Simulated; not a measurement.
Below is a relaxed structure of Ta3Ru. The cell was found from a structure generator's guess, not taken from experiment.

All numbers below come from DFT PBE, scalar-relativistic, plane waves, PAW. Cutoff 420 eV, Γ-centred mesh, Gaussian smearing, no spin polarisation.

```cif
data_structure
_symmetry_space_group_name_H-M 'P 1'
_symmetry_Int_Tables_number 1
_cell_length_a 2.9135
_cell_length_b 2.9135
_cell_length_c 9.4457
_cell_angle_alpha 90.000
_cell_angle_beta 90.000
_cell_angle_gamma 120.000
_cell_volume 69.44
loop_
_atom_site_label
_atom_site_type_symbol
_atom_site_fract_x
_atom_site_fract_y
_atom_site_fract_z
_atom_site_occupancy
Ta1 Ta 0.33333 0.66667 0.00000 1
Ta2 Ta 0.66667 0.33333 0.26900 1
Ta3 Ta 0.66667 0.33333 0.73100 1
Ru1 Ru 0.33333 0.66667 0.50000 1
```

The zero of energy is the elements' standard structures at the same level; no fitted shifts are applied.

(1) What space group does it have?

(2) What is its formation energy per atom?

(3) Is it a metal?

Answers

(1) P-6m2 (No. 187), with Ta and Ru ordered on hcp sites. Conventional cell: a = 2.914 Å, c = 9.446 Å. Ta on a site of symmetry -6m2 has 12 Ta at 2.91–3.05 Å; Ta on a site of symmetry 3m has 3 Ru at 2.76 Å and 9 Ta at 2.91–3.05 Å; Ru has 6 Ta at 2.76 Å and 6 Ru at 2.91 Å.

(2) +0.13 eV/atom. It can't be a ground state, since the elements alone are lower.

(3) Yes, bands cross the Fermi level on the 18×18×6 mesh.

The last run used an 18×18×6 mesh (in the run's order of axes) for its 4-atom cell and Gaussian smearing of 0.10 eV. These runs have no spin–orbit coupling, which can matter for Ta. A structure relaxed within its symmetry needn't be a true minimum. Another cell of Ta3Ru relaxed alike, in P4/mmm, lies 0.40 eV/atom lower, so this cell isn't the stable form at this level.

Wall-clock times with 4 atoms in the input, where recorded: PBE single point (2 runs), 4.6 to 25 s each; PBE cell relaxation (3 runs), 42 s to 7.5 min each. They ran on one thread of AMD EPYC (Zen 3). Launch command: `dft run input.yaml --threads 1 --pin off --max-ram 2560MiB --backend cpu --events-out ev --progress --plain --runs-dir out`. The times give a sense of scale, and aren't a controlled comparison. The hosts were shared with other jobs. The program was a development build.
